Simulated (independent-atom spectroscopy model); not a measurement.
X-ray reflectivity of SrTiO₃ / GaAs

Calculated: specular X-ray reflectivity by Parratt recursion with Névot-Croce roughness and Henke factors; no beam divergence or background; θ is the grazing angle of incidence, not 2θ. Photon energy 8047.8 eV; layers from the top.

| layer | density (g/cm³) | thickness (nm) | roughness of its top (nm) |
| --- | --- | --- | --- |
| SrTiO₃ | 4.95 | 14.9 | 0.59 |
| GaAs | 5.32 | substrate | 0.31 |

| θ (°) | log₁₀ R |
| --- | --- |
| 0.1 | -0.01 |
| 0.15 | -0.02 |
| 0.2 | -0.03 |
| 0.25 | -0.05 |
| 0.3 | -0.15 |
| 0.35 | -0.90 |
| 0.4 | -1.32 |
| 0.45 | -1.66 |
| 0.5 | -1.92 |
| 0.55 | -2.12 |
| 0.6 | -2.31 |
| 0.65 | -2.49 |
| 0.7 | -2.68 |
| 0.75 | -2.84 |
| 0.8 | -2.97 |
| 0.85 | -3.09 |
| 0.9 | -3.23 |
| 0.95 | -3.37 |
| 1 | -3.51 |
| 1.05 | -3.63 |
| 1.1 | -3.72 |
| 1.15 | -3.83 |
| 1.2 | -3.95 |
| 1.25 | -4.08 |
| 1.3 | -4.20 |
| 1.35 | -4.30 |
| 1.4 | -4.38 |
| 1.45 | -4.48 |
| 1.5 | -4.59 |
| 1.55 | -4.72 |
| 1.6 | -4.84 |
| 1.65 | -4.92 |
| 1.7 | -5.00 |
| 1.75 | -5.10 |
| 1.8 | -5.22 |
| 1.85 | -5.36 |
| 1.9 | -5.47 |
| 1.95 | -5.55 |
| 2 | -5.62 |
| 2.05 | -5.72 |
| 2.1 | -5.86 |
| 2.15 | -6.00 |
| 2.2 | -6.11 |
| 2.25 | -6.18 |
| 2.3 | -6.24 |
| 2.35 | -6.35 |
| 2.4 | -6.51 |
| 2.45 | -6.67 |
| 2.5 | -6.78 |
| 2.55 | -6.83 |
| 2.6 | -6.88 |
| 2.65 | -7.01 |
| 2.7 | -7.20 |
| 2.75 | -7.39 |
| 2.8 | -7.48 |
| 2.85 | -7.50 |
| 2.9 | -7.54 |
| 2.95 | -7.69 |
| 3 | -7.92 |
| 3.05 | -8.16 |

The reflectivity stays below one half from 0.35° on. Away from its ends the grid shows no minima deeper than 0.02 in log₁₀ R, and log₁₀ R is -8.2 at 3.05°.
